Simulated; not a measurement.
Sr₃BiN:
```cif
data_BiNSr3
_chemical_formula_sum 'Sr3 Bi1 N1'
_space_group_name_H-M_alt 'Pm-3m'
_space_group_IT_number 221
_space_group_name_Hall '-P 4 2 3'
_cell_length_a 5.17116
_cell_length_b 5.17116
_cell_length_c 5.17116
_cell_angle_alpha 90.000
_cell_angle_beta 90.000
_cell_angle_gamma 90.000
loop_
_atom_site_label
_atom_site_type_symbol
_atom_site_symmetry_multiplicity
_atom_site_Wyckoff_symbol
_atom_site_fract_x
_atom_site_fract_y
_atom_site_fract_z
_atom_site_occupancy
Sr1 Sr 3 c 0.00000 0.50000 0.50000 1
Bi1 Bi 1 a 0.00000 0.00000 0.00000 1
N1 N 1 b 0.50000 0.50000 0.50000 1
```

Relaxed with PBEsol.

Decompose the optical modes at the zone centre into irreducible representations, and say which are infrared and Raman allowed.

Point group m-3m: Γ_opt = 3T1u + T2u. Infrared: T1u. Raman: none.

Assign frequencies (DFPT, the unnamed program at the PBEsol level (PAW); without the LO–TO term).

T1u 69, T2u 82, T1u 157, T1u 226 cm⁻¹.

The workflow started from a Materials Project entry (that database holds measured and hypothetical structures alike); the Crystallography Open Database copy checked does not list it. Whether it is the stable phase at ambient conditions was not checked. The PBEsol relaxation kept the symmetry of its start; of distortions, only those at the zone centre were tested. Spin–orbit coupling is left out wherever it is not named.

Potentials: the later of the program's two PAW sets.
